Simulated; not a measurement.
Problem. Each is relaxed and computed with PBEsol (plane waves, PAW). Which is the only metal?
A. BAs, rock salt
B. AlN, rock salt
C. MgO, rock salt
D. BeS, rock salt

Solution. A, BAs, rock salt. BAs: metal; BeS: gap 0.94 eV (indirect); MgO: gap 4.62 eV (direct); AlN: gap 4.55 eV (indirect). Typed or built starts, not in the databases checked: BAs, rock salt; BeS, rock salt. Not the usual ambient phase: BAs, rock salt; AlN, rock salt; BeS, rock salt. Unstable at this level: BAs, rock salt; BeS, rock salt. All cells were relaxed under the symmetry of their starts (and spin orders); stability against distortions was not tested throughout. Spin–orbit coupling is left out wherever it is not named.

Potentials: the earlier of the program's two PAW sets. The files were generated under PBE; for other functionals the program regenerates the frozen cores, and for LDA and PBEsol the local potential too.
